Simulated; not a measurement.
Input:

Input:
```yaml
crystal:
  lattice:
    - [3.775334636, 0.0, 0.0]
    - [-1.887667318, 3.2695357026, 0.0]
    - [0.0, 0.0, 12.0809697736]
  atoms:
    - { symbol: La, position: [0.0, 0.0, 0.0] }
    - { symbol: La, position: [0.0, 0.0, 0.5] }
    - { symbol: La, position: [0.3333333333, 0.6666666667, 0.25] }
    - { symbol: La, position: [0.6666666667, 0.3333333333, 0.75] }
kpoints:
  mp_grid: { grid: [13, 13, 4] }
basis: { xc_grid: 2 }
hamiltonian:
  xc: pbe
  pseudopotentials: { kind: paw }
scf:
  occupations: { method: gaussian, width: 0.1 }
relax:
  f_tol: 0.002
  max_steps: 60
  cell: { stress_tol: 0.004 }
output: { eigenvalues: true }
```

Output (shortened):

```
Pseudopotential: La, paw, valence charge 11
Functional definition: PBE
Crystal: 4 atoms, lattice volume = 149.123 Å³
Basis set: ecut = 420 eV, 2933 PW (Γ), exchange–correlation on 54×54×162 points (8 copies of the dense FFT grid, shifted against one another)
Bands: 27, of which v1, the nominal top of the filled ones, is band 22 counted from 1 (21 counted from 0)
Symmetry: 24 space group operations
Space group: P63/mmc (ITA 194), of the structure as read, at distance tolerance 5.3e-5 Å
k-points: 63 of 676
SCF iter   1: F=—  HF=-25000.395610 eV  |F-HF|=—  |Δ(HF+E_count)|=         —  Δρ=3.23e-3  dr2=1.48e-2  ethr=1.77e-3  ⟨swp⟩=6.3  Hψ=8421  notcnv=0
preconditioner: auto → Kerker (q_TF=auto, 2.226 Å⁻¹)
SCF iter   2: F=—  HF=-25000.396029 eV  |F-HF|=—  |Δ(HF+E_count)|=   4.18e-4  Δρ=2.00e-3  dr2=6.23e-3  ethr=3.36e-5  ⟨swp⟩=2.4  Hψ=3514  notcnv=0  defer=4
SCF iter   3: F=—  HF=-25000.397133 eV  |F-HF|=—  |Δ(HF+E_count)|=   1.10e-3  Δρ=3.49e-4  dr2=2.18e-4  ethr=1.42e-5  ⟨swp⟩=2.4  Hψ=2802  notcnv=0  defer=4
SCF iter   4: F=—  HF=-25000.397115 eV  |F-HF|=—  |Δ(HF+E_count)|=   1.74e-5  Δρ=8.74e-5  dr2=1.38e-5  ethr=4.95e-7  ⟨swp⟩=2.1  Hψ=2789  notcnv=0  defer=4
SCF iter   5: F=—  HF=-25000.397162 eV  |F-HF|=—  |Δ(HF+E_count)|=   4.67e-5  Δρ=3.16e-5  dr2=2.02e-6  ethr=3.14e-8  ⟨swp⟩=2.0  Hψ=2219  notcnv=0  defer=6
SCF iter   6: F=—  HF=-25000.397163 eV  |F-HF|=—  |Δ(HF+E_count)|=   4.99e-7  Δρ=1.11e-5  dr2=2.37e-7  ethr=4.58e-9  ⟨swp⟩=2.1  Hψ=2289  notcnv=0  defer=6
SCF iter   7: F=-25000.397163 eV  HF=-25000.397163 eV  |F-HF|=5.78e-10  |Δ(HF+E_count)|=   1.29e-8  Δρ=3.17e-6  dr2=1.48e-8  ethr=2.27e-10  ⟨swp⟩=10.2  Hψ=8548  notcnv=0
SCF 1 converged in 7 iterations: F = -25000.397163 eV  dr2 = 1.48e-8
relax step   1: F+E_penalty+E_count = -25000.39716254 eV  Δ(F+E_penalty+E_count) = +0.000e0 eV  max|allowed force component| = 1.388e-17 eV/Å  Δτ_max = 0.0000 Å  P = -0.101 GPa  Ω = 149.123 Å³  (7 SCF iters, dr2 threshold 1.00e-7 eV, accepted)
Crystal: 4 atoms, lattice volume = 148.694 Å³
Basis set: ecut = 420 eV, 2909 PW (Γ), exchange–correlation on 54×54×162 points (8 copies of the dense FFT grid, shifted against one another)
iter 1 solved again at ethr=7.58e-8 eV; its pass at ethr=3.10e-3 eV (dr2=3.34e-5 eV) is discarded
SCF iter   1: F=—  HF=-25000.397521 eV  |F-HF|=—  |Δ(HF+E_count)|=         —  Δρ=1.51e-4  dr2=4.09e-5  ethr=7.58e-8  ⟨swp⟩=4.1  Hψ=12905  notcnv=0
preconditioner: auto → Kerker (q_TF=auto, 2.227 Å⁻¹)
SCF iter   2: F=—  HF=-25000.397555 eV  |F-HF|=—  |Δ(HF+E_count)|=   3.42e-5  Δρ=8.48e-5  dr2=1.32e-5  ethr=7.58e-8  ⟨swp⟩=1.6  Hψ=1831  notcnv=0
SCF iter   3: F=—  HF=-25000.397552 eV  |F-HF|=—  |Δ(HF+E_count)|=   3.45e-6  Δρ=1.19e-5  dr2=2.86e-7  ethr=2.99e-8  ⟨swp⟩=3.0  Hψ=3202  notcnv=0
SCF iter   4: F=-25000.397552 eV  HF=-25000.397552 eV  |F-HF|=4.58e-9  |Δ(HF+E_count)|=   5.39e-9  Δρ=2.47e-6  dr2=1.54e-8  ethr=1.47e-10  ⟨swp⟩=8.4  Hψ=8915  notcnv=0
SCF 2 converged in 4 iterations: F = -25000.397552 eV  dr2 = 1.54e-8
relax step   2: F+E_penalty+E_count = -25000.39755191 eV  Δ(F+E_penalty+E_count) = -3.894e-4 eV  max|allowed force component| = 9.252e-18 eV/Å  Δτ_max = 0.0000 Å  P = -0.032 GPa  Ω = 148.694 Å³  energy of the carried Pulay correction = +9.678e-6 eV  (4 SCF …
Crystal: 4 atoms, lattice volume = 148.490 Å³
iter 1 solved again at ethr=2.80e-8 eV; its pass at ethr=3.10e-3 eV (dr2=1.23e-5 eV) is discarded
SCF iter   1: F=—  HF=-25000.397584 eV  |F-HF|=—  |Δ(HF+E_count)|=         —  Δρ=9.23e-5  dr2=1.58e-5  ethr=2.80e-8  ⟨swp⟩=4.3  Hψ=12921  notcnv=0
preconditioner: auto → Kerker (q_TF=auto, 2.228 Å⁻¹)
SCF iter   2: F=—  HF=-25000.397623 eV  |F-HF|=—  |Δ(HF+E_count)|=   3.90e-5  Δρ=5.49e-5  dr2=5.80e-6  ethr=2.80e-8  ⟨swp⟩=1.1  Hψ=1734  notcnv=0
SCF iter   3: F=—  HF=-25000.397622 eV  |F-HF|=—  |Δ(HF+E_count)|=   7.99e-7  Δρ=7.12e-6  dr2=9.63e-8  ethr=1.32e-8  ⟨swp⟩=2.5  Hψ=2717  notcnv=0
SCF iter   4: F=-25000.397622 eV  HF=-25000.397622 eV  |F-HF|=9.35e-10  |Δ(HF+E_count)|=  3.09e-10  Δρ=1.39e-6  dr2=4.60e-9  ethr=1.90e-11  ⟨swp⟩=7.9  Hψ=9569  notcnv=0
SCF 3 converged in 4 iterations: F = -25000.397622 eV  dr2 = 4.60e-9
relax step   3: F+E_penalty+E_count = -25000.39762173 eV  Δ(F+E_penalty+E_count) = -6.982e-5 eV  max|allowed force component| = 4.626e-17 eV/Å  Δτ_max = 0.0000 Å  P = +0.001 GPa  Ω = 148.490 Å³  energy of the carried Pulay correction = +1.432e-5 eV  (4 SCF …
Crystal: 4 atoms, lattice volume = 148.490 Å³
iter 1 solved again at ethr=2.26e-7 eV; its pass at ethr=3.10e-3 eV (dr2=9.96e-5 eV) is discarded
SCF iter   1: F=—  HF=-25000.397566 eV  |F-HF|=—  |Δ(HF+E_count)|=         —  Δρ=2.39e-6  dr2=9.13e-9  ethr=2.26e-7  ⟨swp⟩=5.2  Hψ=14311  notcnv=0
preconditioner: auto → Kerker (q_TF=auto, 2.228 Å⁻¹)
SCF iter   2: F=—  HF=-25000.397608 eV  |F-HF|=—  |Δ(HF+E_count)|=   4.21e-5  Δρ=1.25e-6  dr2=2.91e-9  ethr=2.08e-11  ⟨swp⟩=3.5  Hψ=4585  notcnv=0
SCF iter   3: F=—  HF=-25000.397608 eV  |F-HF|=—  |Δ(HF+E_count)|=  3.06e-10  Δρ=7.03e-7  dr2=7.35e-10  ethr=6.61e-12  ⟨swp⟩=1.7  Hψ=1960  notcnv=0
SCF iter   4: F=—  HF=-25000.397608 eV  |F-HF|=—  |Δ(HF+E_count)|=  1.96e-10  Δρ=1.74e-7  dr2=7.81e-11  ethr=1.67e-12  ⟨swp⟩=2.3  Hψ=2834  notcnv=0
SCF iter   5: F=—  HF=-25000.397608 eV  |F-HF|=—  |Δ(HF+E_count)|=  1.09e-11  Δρ=6.86e-8  dr2=1.04e-11  ethr=1.77e-13 (applied; sched 1.00e-12)  ⟨swp⟩=2.5  Hψ=2756  notcnv=0
SCF iter   6: F=—  HF=-25000.397608 eV  |F-HF|=—  |Δ(HF+E_count)|=  3.64e-12  Δρ=2.59e-8  dr2=1.83e-12  ethr=2.35e-14 (applied; sched 1.00e-12)  ⟨swp⟩=1.5  Hψ=1985  notcnv=0
SCF iter   7: F=—  HF=-25000.397608 eV  |F-HF|=—  |Δ(HF+E_count)|=  7.28e-12  Δρ=1.48e-8  dr2=6.65e-13  ethr=4.16e-15 (applied; sched 1.00e-12)  ⟨swp⟩=1.4  Hψ=1781  notcnv=0
SCF iter   8: F=-25000.397608 eV  HF=-25000.397608 eV  |F-HF|=3.64e-12  |Δ(HF+E_count)|=  3.64e-12  Δρ=7.11e-9  dr2=1.51e-13  ethr=1.00e-12  ⟨swp⟩=4.8  Hψ=6344  notcnv=0
SCF 4 converged in 8 iterations: F = -25000.397608 eV  dr2 = 1.51e-13
relax step   4: F+E_penalty+E_count = -25000.39760770 eV  Δ(F+E_penalty+E_count) = +1.403e-5 eV  max|allowed force component| = 4.626e-17 eV/Å  Δτ_max = 0.0000 Å  P = +0.001 GPa  Ω = 148.490 Å³  stress off target by 6.39e-4 GPa  SCF on the basis re-selected …
basis re-selected at this cell: Δ(F+E_penalty+E_count) = +1.403e-5 eV, ΔP = +0.000 GPa vs the last step
the relaxation is at rest under the 24 symmetry operations that the run kept from its start: a minimum is not shown …
SCF converged after 8 iterations
Free energy (F): -25000.397608 eV
Harris-Foulkes:  -25000.397608 eV  (|F-HF|=3.64e-12)
Internal energy: -25000.361110 eV  (E = F + TS)
E sigma→0 (E₀):  -25000.379359 eV
Entropy (-TS):   -0.036498 eV (-9.124 meV/atom)
Fermi energy:    11.056563 eV
--- Per-component energies (eV) ---
  E_band       = -180.993956
  E_kinetic    = 771.634261
  E_local      = -1336.326535  (includes V_loc(G=0)·N_el)
  E_nonlocal   = 378.389933
  E_hartree    = 423.032957
  E_xc         = -556.970604
  E_vxc        = -589.830317  (∫ρ·V_xc dr)
  E_paw        = -21663.161803  (= ΣΔE_a)
  E_vpaw       = -250.927203  (= ΣTr[D̂ρ^β])
  E_aug_tail   = -0.000001  (compensation charges beyond the density's cutoff)
  E_ewald      = -3016.959319
  E_smearing   = -0.036498  (= −TS)
  E_closure    = 0.000000  (closes the sum)
  Σ components = -25000.397608   (vs F -25000.397608, Δ=0.00e0)
  [band-id]    e_kinetic+e_local+e_nonlocal+2·e_hartree+e_vxc+e_vpaw+e_augmentation_tail = -180.993948   (vs E_band -180.993956, Δ=7.90e-6)
--- Forces (eV/Å), atoms counted from 1 ---
  atom   1  La     0.00000000     0.00000000     0.00000000
  atom   2  La     0.00000000     0.00000000     0.00000000
  atom   3  La     0.00000000     0.00000000     0.00000000
  atom   4  La     0.00000000     0.00000000     0.00000000
  max |Σ_I F_I| component: 1.39e-17 eV/Å
--- Stress (GPa, compression-positive) ---
        0.000639       0.000000       0.000000
        0.000000       0.000639       0.000000
        0.000000       0.000000       0.000477
  P = ⅓ Tr σ = 0.0006 GPa (0.006 kbar)
--- Band table (eV; the first three rows and the last of 63) ---
  k-point 0: bands = ["-21.8254", "-21.7255", "-21.7203", "-21.6169", "-6.1970", "-5.5325", "-5.5245", "-4.9885", "-4.9885", "-4.8942", "-4.8942", "-4.8928", "-4.8928", "-4.7959", "-4.7959", "-4.7670", "7.8296", "9.1613", "9.1614", "9.2854", "11.5326", …
  k-point 1: bands = ["-21.8177", "-21.7626", "-21.6827", "-21.6251", "-6.1486", "-5.7934", "-5.2503", "-4.9813", "-4.9813", "-4.9302", "-4.9302", "-4.8565", "-4.8565", "-4.8292", "-4.8034", "-4.8034", "7.9514", "8.7485", "9.3089", "9.3542", "11.6015", …
  k-point 2: bands = ["-21.7958", "-21.7958", "-21.6483", "-21.6483", "-6.0088", "-6.0088", "-5.0022", "-5.0022", "-4.9609", "-4.9609", "-4.9609", "-4.9609", "-4.8248", "-4.8248", "-4.8248", "-4.8248", "8.2883", "8.2883", "9.3579", "9.3579", "11.8150", …
  k-point 62: bands = ["-21.5923", "-21.5923", "-21.5769", "-21.5769", "-5.8838", "-5.8838", "-5.8177", "-5.8177", "-5.6073", "-5.6073", "-5.5184", "-5.5184", "-5.1681", "-5.1681", "-5.0890", "-5.0890", "9.9593", "9.9593", "10.6311", "10.6311", "10.9815", …
--- Relaxed structure (3 steps of the walk, 3 accepted, 1 SCFs on fresh bases) ---
  F+E_penalty+E_count = -25000.39760770 eV   max|allowed force component| = 4.626e-17 eV/Å   (the final SCF, on the basis selected at the relaxed cell)
  cell:  # Å, volume = 148.4896 Å³
    - [3.7644311260547174, 0.0, 0.0]
    - [-1.8822155630273587, 3.260092985960245, 0.0]
    - [0.0, 0.0, 12.09947957625768]
  atoms:
    - { symbol: La, position: [0.0, 0.0, 0.0] }
    - { symbol: La, position: [0.0, 0.0, 0.4999999999999999] }
    - { symbol: La, position: [0.3333333333333333, 0.6666666666666667, 0.24999999999999994] }
    - { symbol: La, position: [0.6666666666666667, 0.3333333333333333, 0.7499999999999998] }
```

Cost: roughly 90 core-seconds on shared cores.

Space group P6_3/mmc (dhcp (α-La type)). The PBE relaxation kept the symmetry of its start. Scalar-relativistic: spin–orbit coupling is off unless named, which matters more the heavier the elements.

Potentials: the later of the program's two PAW sets.

The program is a plane-wave DFT code.
